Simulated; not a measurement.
## Troubleshooting: Co₃O₄

The cell (14 atoms) is Co₃O₄ as an experimental structure (space group Fd-3m). Sizeable forces remain on the atoms, so the positions aren't those of the computed minimum. Source: COD entry 9005896; it may be a high-temperature, high-pressure or metastable form.

Method: DFT, PBE, PAW, plane waves, scalar-relativistic.

```yaml
crystal:
  lattice:
    - [0.0, 4.04185, 4.04185]
    - [4.04185, 0.0, 4.04185]
    - [4.04185, 4.04185, 0.0]
  atoms:
    - { symbol: Co, position: [0.75, 0.75, 0.75] }
    - { symbol: Co, position: [0.5, 0.5, 0.5] }
    - { symbol: Co, position: [0.125, 0.125, 0.125] }
    - { symbol: Co, position: [0.625, 0.125, 0.125] }
    - { symbol: Co, position: [0.125, 0.125, 0.625] }
    - { symbol: Co, position: [0.125, 0.625, 0.125] }
    - { symbol: O, position: [0.8882, 0.8882, 0.8882] }
    - { symbol: O, position: [0.9146, 0.3618, 0.3618] }
    - { symbol: O, position: [0.8882, 0.8882, 0.3354] }
    - { symbol: O, position: [0.3618, 0.9146, 0.3618] }
    - { symbol: O, position: [0.3354, 0.8882, 0.8882] }
    - { symbol: O, position: [0.3618, 0.3618, 0.3618] }
    - { symbol: O, position: [0.8882, 0.3354, 0.8882] }
    - { symbol: O, position: [0.3618, 0.3618, 0.9146] }
hamiltonian:
  xc: pbe
  pseudopotentials: { kind: paw }
basis:
  ecutwfc: 420
kpoints:
  mp_grid: { grid: [3, 3, 3] }
scf:
  occupations: { method: fermi_dirac, width: 0.1 }
  lower_state_search: "off"
  algorithm: density_mixing
  max_iter: 60
  mixing: { algorithm: anderson, ndim: 1, beta: 0.7, preconditioner: none }
output:
  forces: true
  stress: true
```

The starting density is a sum of atomic densities corrected by a trained network, so it is already close to self-consistency.

A semilocal functional without U tends to delocalise d and f electrons, and can give a metal where the real compound is an insulator. Spin is off, though the compound may be magnetic.

Command:
```sh
dft run input.yaml --threads 2 --pin off --max-ram 5120MiB --backend cpu --events-out ev --progress --plain --runs-dir out
```

Time: 2.4 min on 2 threads of Arm Neoverse V2, with other jobs on the host, peak memory 0.44 GiB.

| iteration | Harris–Foulkes energy + 35290 (eV) | density residual (eV) |
| --- | --- | --- |
| 1 | 0.6508 | 1.89e-02 |
| 2 | 0.5410 | 4.08e+00 |
| 3 | -60.6264 | 1.31e+03 |
| 4 | -2916.2171 | 1.22e+04 |
| 5 | -10853.3699 | 2.59e+04 |
| 6 | -15848.3017 | 5.54e+04 |
| 12 | -15292.9155 | 4.66e+04 |
| 17 | -25044.4794 | 4.71e+04 |
| 22 | -15496.0848 | 4.71e+04 |
| 28 | -15486.0867 | 4.71e+04 |
| 33 | -25064.2117 | 4.71e+04 |
| 39 | -25062.7406 | 4.71e+04 |
| 44 | -15482.0644 | 4.71e+04 |
| 49 | -25058.7297 | 4.71e+04 |
| 55 | -25057.1582 | 4.71e+04 |
| 56 | -15484.1675 | 4.71e+04 |
| 57 | -25066.1907 | 4.71e+04 |
| 58 | -15480.8227 | 4.71e+04 |
| 59 | -25065.8724 | 4.72e+04 |
| 60 | -15500.2387 | 4.71e+04 |

The run ends with: did not converge after 60 iterations: dr2 = 4.71e4 (threshold 1.00e-7), under the density mixer `anderson`; [...]

**Question.** Diagnose the failure and say what to change.

**Answer.** The run falls into a cycle of 2 steps and the residual stays around 5e+04 eV: the energy estimate swings by 9600 eV, as each step overshoots and the next one undoes it. Simple mixing is stable only while β stays under 2 divided by the largest eigenvalue of the (preconditioned) dielectric matrix; here it overshoots. Changes that cure it: mixing history raised to 8 (10 iterations); a switch to direct minimisation allowed after 20 iterations, with a limit of 60 (31 iterations). No help: β lowered to 0.175 (cycles, last residual 1e+03 eV); Kerker preconditioner added (cycles, last residual 3e+03 eV).
